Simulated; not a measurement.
## How the vibrations of SiO2 change with volume

Computed with an electronic-structure code, DFT LDA, scalar-relativistic, plane waves, PAW. Cutoff 420 eV, 8×8×8 k-points (Γ-centred), fixed occupations. No spin polarisation. Phonons by linear response, acoustic sum rule imposed.

Relaxed structure:
```cif
data_structure
_symmetry_space_group_name_H-M 'P 1'
_symmetry_Int_Tables_number 1
_cell_length_a 5.0399
_cell_length_b 5.0399
_cell_length_c 5.0399
_cell_angle_alpha 121.482
_cell_angle_beta 121.482
_cell_angle_gamma 87.452
_cell_volume 88.40
loop_
_atom_site_label
_atom_site_type_symbol
_atom_site_fract_x
_atom_site_fract_y
_atom_site_fract_z
_atom_site_occupancy
Si1 Si 0.00000 0.00000 0.00000 1
Si2 Si 0.75000 0.25000 0.50000 1
O1 O 0.97420 0.62500 0.84920 1
O2 O 0.37500 0.22420 0.34920 1
O3 O 0.77580 0.12500 0.15080 1
O4 O 0.87500 0.02580 0.65080 1
```

Cells at 0.98 and 1.02 times the equilibrium volume were relaxed in shape and atoms as far as symmetry leaves them free; γ = −d ln ν / d ln V, modes matched by rank.

Question: Give the optical frequencies at Γ without the LO field (cm⁻¹) at the three volumes and the mode Grüneisen parameters.

Answer:
```csv
0.98 V,V,1.02 V,γ,degeneracy
144,136,128,3.03,2
354,333,310,3.32,1
359,358,357,0.15,1
422,415,408,0.82,1
427,426,425,0.10,1
450,447,445,0.30,2
771,767,763,0.27,1
787,781,776,0.36,2
1075,1079,1082,-0.16,1
1087,1089,1091,-0.10,2
1113,1120,1127,-0.33,1
```

Question: What pressures hold the two strained cells, and what bulk modulus follows?

Answer: 0.41 GPa at 0.98 V and -0.37 GPa at 1.02 V, so B = −dP/d ln V ≈ 20 GPa.

Question: How does the gap respond?

Answer: It is 5.84, 5.76 and 5.70 eV at 0.98, 1 and 1.02 V: dE_g/d ln V = -3.5 eV.

Question: And the dielectric constants (a third of the trace)?

Answer: ε∞: 2.27, 2.25, 2.23; ε0: 4.0, 3.9, 3.9, in order of rising volume.

This form isn't the usual stable structure of the compound.

Wall time of the runs, where recorded: LDA cell relaxation (6 atoms), 12 s; LDA fixed-volume relaxation (2 runs, 6 atoms), 41 to 46 s each; LDA phonon run (3 runs), 3.5 to 3.9 min each. They ran on 2 threads of various Arm Neoverse and Intel Xeon processors. Launch command: `dft run input.yaml --threads 2 --pin off --max-ram 6144MiB --backend cpu --events-out ev --progress --plain --runs-dir out`. This isn't a like-for-like benchmark. The hosts were shared, so the times are rough. The program was a development build.
